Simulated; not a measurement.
An input for a plane-wave PAW code:

```yaml
crystal:
  lattice:
    - [4.4584495445, 0.0, 0.0]
    - [-2.2292247722, 3.861130567, 0.0]
    - [0.0, 0.0, 3.9729993466]
  atoms:
    - { symbol: Cm, position: [0.0, 0.0, 0.0] }
    - { symbol: Ge, position: [0.3333333333, 0.6666666667, 0.5] }
    - { symbol: Ge, position: [0.6666666667, 0.3333333333, 0.5] }
basis:
  ecutwfc: 420
  ecutrho_ratio: 4
kpoints:
  mp_grid: { grid: [10, 10, 8] }
hamiltonian:
  xc: pbe
  hubbard: { sites: [{ species: Cm, l: f, u_eff: 4.0 }] }
scf:
  occupations: { method: gaussian, width: 0.05 }
output:
  forces: true
  stress: true
  eigenvalues: true
  populations: true
  hubbard: { sites: [{ species: Cm, l: f }] }
```

The structure was built from a prototype; whether the compound forms in it isn't claimed.

What will the run give?

Pressure -1.9 GPa, gap on the mesh zero (metallic) (PBE+U, scalar-relativistic).

Output, machine lines left out:

```
Ge: projections on atomic orbitals take those of the free atom [Ar] 3d10 4s2 4p2, of charge +0.00 (hamiltonian.pseudopotentials.projection_atoms); the dataset's partial waves leave at most 1.2e-6 of an orbital's norm unspanned inside its sphere
band count auto-derived: 30, from the close of a first SCF at 28 (N_el = 46.0; filled up to band 23; 28 by the electrons, moments and atoms)
Pseudopotentials: kind: paw
Pseudopotential: Cm, paw, valence charge 18, recommended cutoff 420 eV (normal), Cm.paw
Pseudopotential: Ge, paw, valence charge 14, recommended cutoff 420 eV (normal), Ge.paw
Crystal: 3 atoms, lattice volume = 68.394 Å³
Basis set: ecut = 420 eV, 1339 PW (Γ), exchange–correlation on 60×60×54 points (8 copies of the dense FFT grid, shifted against one another)
Bands: 28, of which v1, the nominal top of the filled ones, is band 23 counted from 1 (22 counted from 0)
Symmetry: 24 space group operations
Space group: P6/mmm (ITA 191), of the structure as read, at distance tolerance 4.1e-5 Å
k-points: 70 of 800
Initial density: superposition of atomic densities (chi_scale 0.1, normalization cell, long waves kept (reshape's long-wave potential 0.00 eV rms))
Initial wavefunctions: pseudopotential atomic-orbital guess
Functional: x = pbe(κ = 0.804, μ = 0.21951), c = pbe(β = 0.06672)
```

SCF trace (energy estimate counted from the last row; the run made several SCF loops, for ionic steps, more bands or searches for a lower state, numbered loop.iteration):
```tsv
iteration	ΔE (eV)	density residual (eV)
1.1	-2.953	1.73e2
1.2	-26.619	3.96e2
1.3	3.556	2.37e1
1.4	4.125	6.06e0
1.5	1.243	1.59e0
1.6	-0.033	9.74e-1
1.7	0.182	9.24e-1
1.8	0.583	5.61e-1
1.9	0.213	7.79e-2
1.10	0.009	2.09e-2
1.11	5.8e-04	3.49e-3
1.12	-5.2e-05	8.78e-4
1.13	1.0e-06	1.95e-5
1.14	0.000	2.19e-6
1.15	0.000	3.33e-7
1.16	0.000	1.64e-8
2.1	0.000	1.79e-8
2.2	0.000	4.71e-9
```

```
SCF 2 converged in 2 iterations: F = -24779.131247 eV  dr2 = 4.71e-9
SCF converged after 18 iterations (16 of them on 28 bands)
Free energy (F): -24779.131247 eV
E sigma→0 (E₀):  -24779.130447 eV
Entropy (-TS):   -0.001599 eV (-0.533 meV/atom)
Fermi energy:    12.543853 eV
--- Forces (eV/Å), atoms counted from 1 ---
  atom   1  Cm     0.00000000     0.00000000     0.00000000
  atom   2  Ge     0.00000000     0.00000000     0.00000000
  atom   3  Ge     0.00000000     0.00000000     0.00000000
--- Stress (GPa, compression-positive) ---
       -2.957521       0.000000       0.000000
        0.000000      -2.957521       0.000000
        0.000000       0.000000       0.202776
  P = ⅓ Tr σ = -1.9041 GPa (-19.041 kbar)
--- Löwdin populations: 3 sites ---
  site symbol       q [e]
     0     Cm     17.8793
     1     Ge     14.0170
     2     Ge     14.0170
--- Occupation matrices: 1 shell (run DFT+U table (all-electron-ortho-atomic); ε = 6.72e-4) ---
  Cm0 f_5F -      Tr n = 3.8536  λ = 0.008 0.008 0.009 0.931 0.931 0.982 0.985
```

Total energies depend on the potentials used, so only differences within one code and one set of settings carry meaning.

Spin–orbit coupling, which matters for such heavy elements, is left out. Spin polarisation wasn't allowed in this run, so with an open shell this may not be the ground state. A U this large suits oxides and halides; in a less ionic compound it may overlocalise the f shell and swell the cell.

Time and hardware: of two timed runs behind this (inputs of 3 to 6 atoms), the shorter needed 6.8 s of wall time and the longer 62 s, on 2 threads (processor not recorded). Of these: PBE+U single point, 6.8 s. The program was a development build.
